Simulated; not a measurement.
**In2Sb and its competing phases**

Level of theory: DFT PBE, scalar-relativistic, plane waves, PAW. All cells share a 420 eV cutoff and Γ-centred k meshes spaced at most about 0.3 Å⁻¹ (about 0.25 or finer for metals, 2π included). No spin polarisation.

The zero of energy is the elements' standard structures at the same level; no fitted shifts are applied.

These are static total energies at zero pressure. Spin–orbit coupling, which can matter for Sb, is left out.

The competitors are the elements and 5 reference phases of this chemical system (from databases or known types: In2Sb, In3Sb, In5Sb3, InSb, InSb3), relaxed at the same level; other known phases may be missing.

The candidate was reached from: random cell.

```
In Sb
1.0
    -3.90632    3.90632    3.08961
     3.90632   -3.90632    3.08961
     3.90632    3.90632   -3.08961
In Sb
4 2
Direct
  0.36493 0.86493 0.22987
  0.63507 0.13507 0.77013
  0.86493 0.63507 0.50000
  0.13507 0.36493 0.50000
  0.00000 0.00000 0.00000
  0.50000 0.50000 0.00000
```

The lowest competing mixture at this composition:

| phase | space group | source | share of atoms | ΔE_f (eV/atom) |
| --- | --- | --- | --- | --- |
| In | - | element | 0.3333 | -0.0017 |
| InSb | F-43m (No. 216) | COD | 0.6667 | -0.128 |

The lowest database cell of In (-0.0017) lies slightly below the reference, hence the non-zero entry.

Question: What are the hull's energy here, the candidate's formation energy and its margin?

Answer: The hull lies at -0.086 eV/atom, the weighted sum of the last column. The candidate has 0.087 eV/atom, which is 173 meV/atom above it. The candidate matches no cell in the subsets of the Crystallography Open Database and the Materials Project at hand. It is metastable at best. Whether it is a true minimum wasn't tested by phonons.
